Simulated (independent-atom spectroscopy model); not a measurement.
# SrAl₂Si₂O₈: microprobe k-ratios

Material: SrAl₂Si₂O₈, density 2.949 g/cm³ (from a DFT-relaxed cell). k-ratios are calculated against notional pure-element standards by Monte Carlo with 8000 tracks; absorption is included, secondary fluorescence is not, and H to Be give no line. Absorption of lines under 1 keV comes from tables that are poor there, so their k-ratios are uncertain by tens of per cent; lines near an edge of the matrix are ill-defined too.

Beam 5 keV at normal incidence, take-off angle 40°.

| line | mass share (%) | k-ratio | k / mass fraction | escaping fraction | mean depth (nm) |
| --- | --- | --- | --- | --- | --- |
| Sr Lα | 26.9 | 0.198 | 0.74 | 0.96 | 76 |
| Al Kα | 16.6 | 0.160 | 0.97 | 0.96 | 83 |
| Si Kα | 17.2 | 0.169 | 0.98 | 0.96 | 78 |
| O Kα | 39.3 | 0.363 | 0.92 | 0.76 | 100 |

Run: 0.19 s of CPU time on 1 thread of Intel(R) Xeon(R) Processor @ 2.60GHz (shared host), peak memory 0.87 GiB. The time includes the standards where they had not yet been cached.
